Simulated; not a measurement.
CsSnBr₃:
Space group Pm-3m (No. 221); a = b = c = 5.8193 Å, α = β = γ = 90.00°

```csv
atom,site,symmetry,x,y,z
Cs,1a,m-3m,0.0000,0.0000,0.0000
Sn,1b,m-3m,0.5000,0.5000,0.5000
Br,3c,4/mm.m,0.0000,0.5000,0.5000
```

Relaxed with r²SCAN.

### Question
Tabulate the valence density and the electron localisation function along the shortest Sn–Br contact (2.91 Å), the unnamed program at the r²SCAN level (PAW).

### Answer


```
distance from Sn (Å)  density (e/Å³)   ELF
--------------------  --------------  ----
0.29                           10.97  0.01
0.44                            6.78  0.04
0.58                            3.64  0.15
0.73                            1.80  0.29
0.87                            0.88  0.34
1.02                            0.48  0.32
1.16                            0.31  0.28
1.31                            0.25  0.28
1.45                            0.25  0.35
1.60                            0.30  0.51
1.75                            0.41  0.68
1.89                            0.60  0.80
2.04                            0.86  0.84
2.18                            1.09  0.80
2.33                            1.12  0.56
2.47                            0.85  0.16
2.62                            0.45  0.01
```

The density is the valence pseudo-density with augmentation charge, so density and ELF within about 1 Å of a nucleus are not all-electron values.

The r²SCAN relaxation kept the symmetry of its start; of distortions, only those at the zone centre were tested. Spin–orbit coupling is left out wherever it is not named.

Potentials: the later of the program's two PAW sets.
